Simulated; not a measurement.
The relaxed structure here is a generated cell of TiC: the first start was made by placing the elements on the sites of a structure type, and the end was not matched to a known phase here, so it may be hypothetical. Known forms of TiC include space group No. 225.

The end point of a relaxation of TiC. Space group P6₃/mmc (No. 194), NiAs type. Calculation: PBE (plane waves to 420 eV, PAW, scalar-relativistic).

Space group P6₃/mmc (No. 194); a = 3.0413 Å, b = 3.0413 Å, c = 5.3813 Å, α = 90.00°, β = 90.00°, γ = 120.00°

```tsv
atom	site	symmetry	x	y	z
Ti	2a	-3m.	0.0000	0.0000	0.0000
C	2c	-6m2	0.3333	0.6667	0.2500
```

| Property | Result |
|---|---|
| Volume per atom | 10.78 Å³ |
| Band gap | no gap (metallic) |
| Density of states at the Fermi level | about 0.25 states/eV/atom (0.05 eV Fermi–Dirac broadening, 18×18×9 k-mesh) |
| Shortest distances | C–Ti 2.21 Å; Ti–Ti 2.69 Å; C–C 3.04 Å |
| k-mesh | 18×18×9 |

Band energies at high-symmetry points (eV from the Fermi level; labels of this space group; no spin-orbit coupling), from −5 eV up to 1.0 eV:

```tsv
point	energies
Γ	-2.15 -2.15 -1.05
M	-3.39 -2.40 -2.32 -1.34 -0.94 0.50
K	-3.95 -3.95 -3.66 -2.41 -2.41 -0.52
A	-2.81 -2.81 -1.10 -1.10 -1.10 -1.10
L	-4.41 -4.41 -1.97 -1.97 -1.35 -1.35 0.68 0.68
H	-3.92 -3.92 -2.43 -2.43 -2.20 -2.20
```

No spin polarisation in the result.

The run could not lose the symmetry of its start: the end is stationary, and may be a saddle point rather than a minimum.

It was reached from a disturbed copy of a P4/nmm (No. 129) cell, against which it lies -0.45 eV/atom.
